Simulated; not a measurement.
**Question.** SnO (zinc blende, F-43m) is relaxed with DFT-PBEsol with PAW potentials. What lattice parameters of the conventional cell result?

**Answer.** a = 5.375 Å.

**Question.** Is it a metal or does it have a gap at this level?

**Answer.** No gap at this level.

The start of the workflow was typed in or built on a structure type; neither database checked (COD, Materials Project) lists it. It is not the phase usual at ambient conditions (space group No. 129). The PBEsol relaxation kept the symmetry of its start. At this level the phase is mechanically unstable. The volume moved by 16 % from the start of the relaxation. Spin–orbit coupling is left out wherever it is not named.

Potentials: the earlier of the program's two PAW sets. The files were generated under PBE; for other functionals the program regenerates the frozen cores, and for LDA and PBEsol the local potential too.
